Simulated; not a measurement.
TiS2:
```cif
data_S2Ti
_chemical_formula_sum 'Ti1 S2'
_space_group_name_H-M_alt 'P 1'
_space_group_IT_number 1
_cell_length_a 3.41480
_cell_length_b 3.41480
_cell_length_c 5.78908
_cell_angle_alpha 90.000
_cell_angle_beta 90.000
_cell_angle_gamma 120.000
loop_
_space_group_symop_operation_xyz
  'x, y, z'
loop_
_atom_site_label
_atom_site_type_symbol
_atom_site_fract_x
_atom_site_fract_y
_atom_site_fract_z
_atom_site_occupancy
Ti1 Ti 0.00000 0.00000 0.00000 1
S1 S 0.33333 0.66667 0.24213 1
S2 S 0.66667 0.33333 0.75787 1
```

Relaxed with r²SCAN+D4. r²SCAN+D4 (plane waves, PAW) gives a gap of 0.17 eV.

Q: What gap does HSE06 give on the same cell (PAW)?

A: 0.65 eV, 0.48 eV more. The hybrid was solved on a coarser mesh and at special points; its gap is the smallest among all of these.

```csv
k,v1 r²SCAN+D4,c1 r²SCAN+D4,v1 HSE06,c1 HSE06
Γ,0.00,0.62,0.00,1.17
A,-0.13,0.61,___,___
K,-2.50,1.32,___,___
H,-2.35,1.34,___,___
M,-1.69,0.41,___,___
L,-1.41,0.17,-1.60,0.65
```

Q: Top valence (v1) and lowest conduction level (c1) in eV from each method's valence maximum (which need not be a listed point): supply the withheld HSE06 values.

A: 
- H, v1 HSE06: -2.63
- H, c1 HSE06: 2.05
- A, v1 HSE06: -0.14
- A, c1 HSE06: 1.15
- M, v1 HSE06: -1.88
- M, c1 HSE06: 0.88
- K, v1 HSE06: -2.81
- K, c1 HSE06: 2.02

Cost on shared cores: the r²SCAN+D4 run (SCF on a 9×9×5 mesh, then bands and DOS) very roughly 40 core-seconds, the HSE06 run (SCF on 7×7×4, then a few points) roughly 3 core-minutes; the tasks are unlike.

Space group P-3m1 (CdI2 type). The cell was relaxed with r²SCAN+D4 under the symmetry of its start; phonons on a q-mesh show no instability. No spin polarisation was allowed.

Potentials: the later of the program's two PAW sets.
